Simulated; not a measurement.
**Relaxing AcBi2 in the fluorite structure**

The computed numbers are results of PBEsol, scalar-relativistic (no spin polarisation) in a plane-wave PAW code at 600 eV, Γ-centred 8×8×8 mesh, 0.05 eV Gaussian smearing. The datasets are the program's generated set soft_2.

The start was a prototype's sites filled with these elements, not a measured cell.

The start:

```xyz
3
Lattice="0.0000 4.2033 4.2033 4.2033 0.0000 4.2033 4.2033 4.2033 0.0000" Properties=species:S:1:pos:R:3 pbc="T T T"
Ac    0.0000    0.0000    0.0000
Bi    2.1017    2.1017    2.1017
Bi    6.3050    6.3050    6.3050
```

The steps in volume:

```tsv
run	level	k-mesh	kind	V (Å³/atom)	P (GPa)	E − E(final) (meV/atom)	gap on the mesh (eV)
1	PBEsol	8×8×8	fixed cell	49.51	-5.3	188.0	metal
2	PBEsol	8×8×8	fixed cell	47.77	-4.7	133.6	metal
3	PBEsol	8×8×8	fixed cell	45.38	-3.8	69.6	metal
4	PBEsol	8×8×8	fixed cell	43.11	-2.5	24.2	metal
5	PBEsol	8×8×8	fixed cell	40.96	-1.0	0.0	metal
```

At this volume the pressure is -0.97 GPa; it isn't quite the equilibrium of this level of theory.

The final structure (symmetry read at 0.01 Å). Symmetry: Fm-3m, No. 225, cubic system. Conventional cell: a = 7.892 Å, b = 7.892 Å, c = 7.892 Å, α = 90.00°, β = 90.00°, γ = 90.00°. Around Ac (site symmetry m-3m) lie 8 Bi at 3.42 Å. Bi (site symmetry -43m) has 4 Ac at 3.42 Å as nearest neighbours. (Shells end 15 % past the nearest neighbour.)

At the final geometry the gap, band path included, is zero (metallic). The runs in the table took roughly 1.4 core-minutes.

**Why it comes out so.**

The calculation's cell holds 51 valence electrons, an odd number. Without magnetic order each band takes two, so one stays part-filled and the crystal must be a metal. A formal count (Ac³⁺, Bi³⁻) falls 3 electrons a formula unit short of closing the anions' shells, so the anion bands keep holes, which fits the metal found.

Scalar-relativistic only: spin–orbit splittings of the heavy atoms' levels are missing.
